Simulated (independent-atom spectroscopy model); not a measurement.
# Angle-resolved photoemission from 1.3 nm W on Si

Calculated: angle-resolved photoelectron peak ratio of a uniform film on a substrate, with effective attenuation lengths from TPP-2M inelastic mean free paths (nominal band gaps) corrected for elastic scattering by the single-scattering albedo, Dirac-Hartree-Slater cross sections, magic-angle geometry in the dipole approximation. Angles are from the surface normal. Film W (18.39 g/cm³) on Si (2.33 g/cm³), photon energy 1486.7 eV, peaks W 4d5/2 (film) and Si 2s (substrate).

Attenuation lengths: 1.31 nm for the film peak in the film, 1.38 nm for the substrate peak in the film and 2.75 nm in the substrate.

The ratio is R = R∞·[1 − exp(−d/(L_f cos θ))]/exp(−d/(L_s cos θ)), with L_f and L_s the first two lengths and R∞ = 5.775 the ratio of the bulk signals, which holds the third.

```
emission angle (°)  film/substrate ratio
                 0                  9.32
                10                  9.54
                20                  10.3
                30                  11.7
                40                  14.3
                45                  16.5
                50                  19.6
                55                  24.5
```
